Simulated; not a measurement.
K2PdF6:
```yaml
crystal:
  lattice:
    - [5.72173, 0.00000, 0.00000]
    - [-2.86086, 4.95516, 0.00000]
    - [0.00000, 0.00000, 4.67340]
  atoms:
    - { symbol: K, position: [0.33333, 0.66667, 0.72171] }
    - { symbol: K, position: [0.66667, 0.33333, 0.27829] }
    - { symbol: Pd, position: [0.00000, 0.00000, 0.00000] }
    - { symbol: F, position: [0.83778, 0.16222, 0.77645] }
    - { symbol: F, position: [0.16222, 0.83778, 0.22355] }
    - { symbol: F, position: [0.83778, 0.67557, 0.77645] }
    - { symbol: F, position: [0.16222, 0.32443, 0.22355] }
    - { symbol: F, position: [0.32443, 0.16222, 0.77645] }
    - { symbol: F, position: [0.67557, 0.83778, 0.22355] }
```

x, y and z are the axes in which the lattice vectors are written.

Q: Give the high-frequency dielectric tensor and the Born effective charge tensors of the independent atoms from DFPT, DFT-PBEsol with PAW potentials.

A: 
ε∞:
```
2.57  0.00  0.00
0.00  2.57  0.00
0.00  0.00  2.40
```
Z* of atom 1 (K), rows: field, columns: displacement, in e:
```
1.31  0.00  0.00
0.00  1.31  0.00
0.00  0.00  1.21
```
Z* of atom 3 (Pd), rows: field, columns: displacement, in e:
```
2.57  0.00  0.00
0.00  2.57  0.00
0.00  0.00  2.26
```
Z* of atom 4 (F), rows: field, columns: displacement, in e:
```
-1.05   0.32  -0.44
 0.32  -0.68   0.25
-0.39   0.22  -0.78
```

Space group P-3m1. The first step of the workflow began from a Materials Project structure, measured or hypothetical; the Crystallography Open Database files this formula in space group No. 164, but the cells were not matched. Whether it is the stable phase at ambient conditions was not checked. Symmetry was held in the PBEsol relaxation; its stability against distortions is not shown here. No spin polarisation was allowed. Spin–orbit coupling is left out wherever it is not named.

Potentials: the later of the program's two PAW sets.
